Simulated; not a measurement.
NbCuN2 (R-3m), relaxed with r²SCAN (plane waves, PAW): a = b = 3.145 Å, c = 17.350 Å, α = β = 90.00°, γ = 120.00°.

| Quantity | Value |
|---|---|
| gap (eV) | 0.46 |
| ΔH_f (eV/atom) | -0.57 |
| electron conductivity mass (mₑ) | 0.30 |

**Question.** The same phase is relaxed and computed with PBEsol in the same code. What are the cell and these values now?

**Answer.** a = b = 3.1214 Å, c = 17.3010 Å, α = β = 90.00°, γ = 120.00°.

- gap (eV) = 0.14
- ΔH_f (eV/atom) = -0.50
- electron conductivity mass (mₑ) = 0.24

Typed or built starts, not in the databases checked: NbCuN2, R-3m (Nb on 3b, Cu on 3a, N on 6c). Began spin-polarised and lost the moments: NbCuN2, R-3m (Nb on 3b, Cu on 3a, N on 6c) with r²SCAN; NbCuN2, R-3m (Nb on 3b, Cu on 3a, N on 6c) with PBEsol. All cells were relaxed under the symmetry of their starts (and spin orders); stability against distortions was not tested throughout. Scalar-relativistic: spin–orbit coupling is off unless named, which matters more the heavier the elements.

Potentials: the later of the program's two PAW sets.

The program is a plane-wave DFT code.

Formation energies count from the lowest solids of the elements computed at the same level, not from gases.
